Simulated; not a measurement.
Crystals of one structure type (chalcopyrite), relaxed and computed with r²SCAN (plane waves, PAW); HSE06 gaps on those cells.

| crystal | a (Å) | V (Å³/atom) | electron conductivity mass (mₑ) | B₀ by P(V) fit (GPa) | HSE06 gap (eV) | gap (eV) |
|---|---|---|---|---|---|---|
| ZnSiP2 | 5.377 | 18.91 | 0.35 | 93.5 | 1.98 | 1.55 |
| CdSiP2 | 5.694 | 21.24 | 0.34 | 82.8 | 2.01 | 1.60 |
| ZnGeP2 | 5.447 | 19.90 | 0.36 | 84.3 | 1.89 | 1.43 |
| ZnSnP2 | 5.650 | 22.60 | 0.096 | 73.5 | 1.68 | 1.25 |

All cells were relaxed under the symmetry of their starts (and spin orders); stability against distortions was not tested throughout. Spin–orbit coupling is left out wherever it is not named.

Potentials: the later of the program's two PAW sets.
